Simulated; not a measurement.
# SnTe: stiffness from a series of strains

```yaml
crystal:
  lattice:
    - [0.00000, 3.15650, 3.15650]
    - [3.15650, 0.00000, 3.15650]
    - [3.15650, 3.15650, 0.00000]
  atoms:
    - { symbol: Sn, position: [0.00000, 0.00000, 0.00000] }
    - { symbol: Te, position: [0.50000, 0.50000, 0.50000] }
```

Atom numbers follow the list: Sn1, Te2.

The conventional cell has a = 6.313 Å, b = 6.313 Å, c = 6.313 Å, α = 90.00°, β = 90.00°, γ = 90.00°. Sn (atom 1) has 6 Te at 3.16 Å as nearest neighbours. Around Te (atom 2) lie 6 Sn at 3.16 Å.

The cell is COD entry 9008726, as deposited and not checked against the literature; nothing was relaxed.

Spin–orbit coupling is left out, though it moves levels of the heavy atoms by tenths of an eV or more.

Level of theory: DFT, LDA, all-electron LAPW, scalar-relativistic.

Settings: a Γ-centred 11×11×11 k mesh, Fermi–Dirac smearing of 0.08 eV, basis error target 0.25 meV/atom, no spin polarisation.

The strain is applied along the Cartesian axes of the cell as listed (the other components stay zero). Fractional coordinates are held (clamped ions).

σ is the change of stress from the unstrained cell, whose pressure is -1.71 GPa (positive in compression); in σ tension is positive, so slopes are stress–strain coefficients at that pressure.

Only quantities that a quadratic follows smoothly over the whole series are listed; rougher ones are left out.

| εzz | σzz (GPa) | σxx (GPa) |
| --- | --- | --- |
| -0.0300 | -4.49 | -0.04 |
| -0.0200 | -2.82 | -0.03 |
| -0.0100 | -1.32 | -0.02 |
| 0.0000 | 0.00 | 0.00 |
| 0.0200 | 2.18 | 0.05 |
| 0.0300 | 3.07 | 0.07 |

(1) Fit the series and read off the stiffness at zero strain.

(2) One run, at εzz = 0.0100, is withheld. Predict its row.

Answers

(1) Least-squares fits y = p0 + p1 x + p2 x² to the rows give σzz (GPa): p1 = 126, p2 = -800; σxx (GPa): p1 = 1.9, p2 = 18. So C11 = 126 GPa and C12 = 2 GPa, which gives B = (C11 + 2 C12)/3 = 43 GPa.

(2) The fits give 1.18, 0.02; the run gave 1.17, 0.02.

Time and hardware: 7 timed runs behind this (inputs of 2 atoms) took 20 to 46 s of wall time each (median 40 s), on one thread of Arm Neoverse V2 or Intel Xeon 6975P-C (Granite Rapids). Launch command: `dft run input.yaml --threads 1 --pin off --max-ram 3072MiB --backend cpu --events-out ev --progress --plain --runs-dir out`. The hosts were shared with other jobs. The program was a development build.
